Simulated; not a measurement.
# Sn: computed property card

Sn:
```cif
data_Sn
_chemical_formula_sum 'Sn1'
_space_group_name_H-M_alt 'P 1'
_space_group_IT_number 1
_cell_length_a 3.23310
_cell_length_b 3.23310
_cell_length_c 3.23310
_cell_angle_alpha 109.471
_cell_angle_beta 109.471
_cell_angle_gamma 109.471
loop_
_space_group_symop_operation_xyz
  'x, y, z'
loop_
_atom_site_label
_atom_site_type_symbol
_atom_site_fract_x
_atom_site_fract_y
_atom_site_fract_z
_atom_site_occupancy
Sn1 Sn 0.00000 0.00000 0.00000 1
```

Space group Im-3m (No. 229), bcc (W type); conventional cell a = 3.733 Å, b = 3.733 Å, c = 3.733 Å, α = 90.00°, β = 90.00°, γ = 90.00°.

Method: the unnamed program at the PBEsol level (PAW). The cell and atoms are relaxed at this level. Other levels are named where they apply.

Cell and energy:

```json
{
 "volume_per_atom": "26.02 Å³",
 "density": "7.58 g/cm³"
}
```

Electronic structure:

```json
{
  "electronic_character": "metallic (no gap)",
  "Density of states at the Fermi level": "0.57 states/eV per atom (mean over ±0.08 eV)",
  "Gap with spin–orbit coupling": "none (metallic)"
}
```

Mechanics:

```json
{
 "Bulk modulus (Birch–Murnaghan fit)": "55.0 GPa",
 "Pressure derivative B′": "5.3",
 "Elastic constants (relaxed ions, GPa)": "C11 = 48.2, C12 = 61.3, C44 = 24.3",
 "mechanical_stability": "unstable (C has a negative eigenvalue)"
}
```

Phonons:

```json
{
 "dynamical_stability_on_the_path": "unstable, down to 26i cm⁻¹"
}
```

The workflow started from a Materials Project entry (that database holds measured and hypothetical structures alike); the Crystallography Open Database copy checked does not list it. It is not the phase usual at ambient conditions (space group No. 141). The PBEsol relaxation kept the symmetry of its start. As this level gives no gap, shear constants depend on the k-mesh and smearing (Fermi–Dirac, 0.1 eV here). As this level gives no gap, phonon frequencies hold no LO–TO term and depend on the k-mesh and smearing (Fermi–Dirac, 0.1 eV here). Spin–orbit coupling is left out wherever it is not named.

Potentials: the earlier of the program's two PAW sets. The files were generated under PBE; for other functionals the program regenerates the frozen cores, and for LDA and PBEsol the local potential too.
